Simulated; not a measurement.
# Profile along the Cu–Cu line in Cu (space group P6_3/mmc)

Cu (space group P6_3/mmc)

```xyz
4
Lattice="2.4827 0.0000 0.0000 -1.2413 2.1501 0.0000 0.0000 0.0000 8.1592" Properties=species:S:1:pos:R:3 pbc="T T T"
Cu     0.0000     0.0000     0.0000
Cu     0.0000     0.0000     4.0796
Cu     0.0000     1.4334     2.0398
Cu     1.2413     0.7167     6.1194
```

Fields along a shortest Cu–Cu line of a (0001) plane (2.48 Å), from Cu to Cu, interpolated on the slice's grid (step about 0.2 Å). These are LDA (plane waves to 420 eV, PAW, scalar-relativistic) values and carry that method's errors. k mesh 21×21×6. Inside the PAW spheres the values are not all-electron values, and peaks at nuclei hang on which shells count as valence. Cu is run without spin polarisation. Cu was relaxed with its symmetry unable to fall. This structure of Cu comes from the Materials Project and wasn't matched to a measured cell, so whether it has been observed is unchecked; the measured ambient cells at hand have space group No. 225.

```json
[
 {"distance from Cu (Å)": "0.00", "valence electron density (e/Å³)": "70.08", "electron localisation function": "x"},
 {"distance from Cu (Å)": "0.12", "valence electron density (e/Å³)": "60.09", "electron localisation function": "x"},
 {"distance from Cu (Å)": "0.25", "valence electron density (e/Å³)": "38.52", "electron localisation function": "x"},
 {"distance from Cu (Å)": "0.37", "valence electron density (e/Å³)": "19.43", "electron localisation function": "x"},
 {"distance from Cu (Å)": "0.50", "valence electron density (e/Å³)": "8.41", "electron localisation function": "x"},
 {"distance from Cu (Å)": "0.62", "valence electron density (e/Å³)": "3.47", "electron localisation function": "0.25"},
 {"distance from Cu (Å)": "0.74", "valence electron density (e/Å³)": "1.50", "electron localisation function": "0.20"},
 {"distance from Cu (Å)": "0.87", "valence electron density (e/Å³)": "0.70", "electron localisation function": "0.18"},
 {"distance from Cu (Å)": "0.99", "valence electron density (e/Å³)": "0.43", "electron localisation function": "0.18"},
 {"distance from Cu (Å)": "1.12", "valence electron density (e/Å³)": "0.34", "electron localisation function": "0.20"},
 {"distance from Cu (Å)": "1.24", "valence electron density (e/Å³)": "0.30", "electron localisation function": "0.22"},
 {"distance from Cu (Å)": "1.36", "valence electron density (e/Å³)": "0.34", "electron localisation function": "0.20"},
 {"distance from Cu (Å)": "1.49", "valence electron density (e/Å³)": "0.43", "electron localisation function": "0.18"},
 {"distance from Cu (Å)": "1.61", "valence electron density (e/Å³)": "0.70", "electron localisation function": "0.18"},
 {"distance from Cu (Å)": "1.74", "valence electron density (e/Å³)": "1.50", "electron localisation function": "0.20"},
 {"distance from Cu (Å)": "1.86", "valence electron density (e/Å³)": "3.47", "electron localisation function": "0.25"},
 {"distance from Cu (Å)": "1.98", "valence electron density (e/Å³)": "8.41", "electron localisation function": "x"},
 {"distance from Cu (Å)": "2.11", "valence electron density (e/Å³)": "19.43", "electron localisation function": "x"},
 {"distance from Cu (Å)": "2.23", "valence electron density (e/Å³)": "38.52", "electron localisation function": "x"},
 {"distance from Cu (Å)": "2.36", "valence electron density (e/Å³)": "60.09", "electron localisation function": "x"},
 {"distance from Cu (Å)": "2.48", "valence electron density (e/Å³)": "70.08", "electron localisation function": "x"}
]
```

x: too close to a nucleus for the ELF to mean much.

Density on the Cu–Cu line (2.48 Å) at its midpoint: 0.30 e/Å³. ELF at that point: 0.22.
